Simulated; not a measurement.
## What DFT gives for ScCuO$_{2}$

```
Cu Sc O
1.0
     3.23192    0.00000    0.00000
    -1.61596    2.79892    0.00000
     0.00000    0.00000   11.41947
Cu Sc O
2 2 4
Cartesian
  -0.0002 1.8660 2.8549
  1.6158 0.9329 8.5646
  0.0000 0.0000 0.0000
  0.0000 0.0000 5.7097
  -0.0002 1.8660 1.0250
  1.6158 0.9329 6.7347
  -0.0002 1.8660 4.6847
  1.6160 0.9332 10.3945
```

Single point with r2SCAN, with U_eff = 1.33 eV on Cu d (all-electron-ortho-atomic projectors), no spin polarisation. Cutoff 500 eV, PAW datasets, 9×9×3 Γ-centred k mesh, cold filling (width 0.0221 eV).

Question: Describe some of the short contacts.

Answer: Cu–O at 1.83 Å: least valence density 0.84 e/Å³ and ELF 0.22 there. Sc–O at 2.13 Å: least valence density 0.47 e/Å³ and ELF 0.14 there. Both are smooth PAW fields, read partly inside the augmentation spheres.

Question: Which atom feels the largest force, and which way?

Answer: The largest is on O5 (and as large on other atoms): 0.18 eV/Å, components (0.00, 0.00, -0.18). It makes 180° with the line to a nearest neighbour, Cu1 at 1.83 Å, pointing away from it.

Question: Which orbitals make up the band edges?

Answer: Within 0.7 eV of the edges, the states project mainly on Cu d (68 %), O p (15 %) and Cu s (13 %) below the gap and on Sc d (52 %) and Cu s (15 %) above it.

Question: Is there a gap, and of what kind?

Answer: The gap is 2.76 eV, indirect (the least direct gap found is 2.79 eV).

Question: Which element gives electrons and which takes them?

Answer: Bader charges in e: Sc +2.10, Cu +0.58, O -1.34. In the mean Sc gives up most and O takes most.

Origin: a database entry at a rescaled volume.

The run behind this (8 atoms in its input) took 63 s (wall time) on one thread (processor not recorded). The program was a development build.
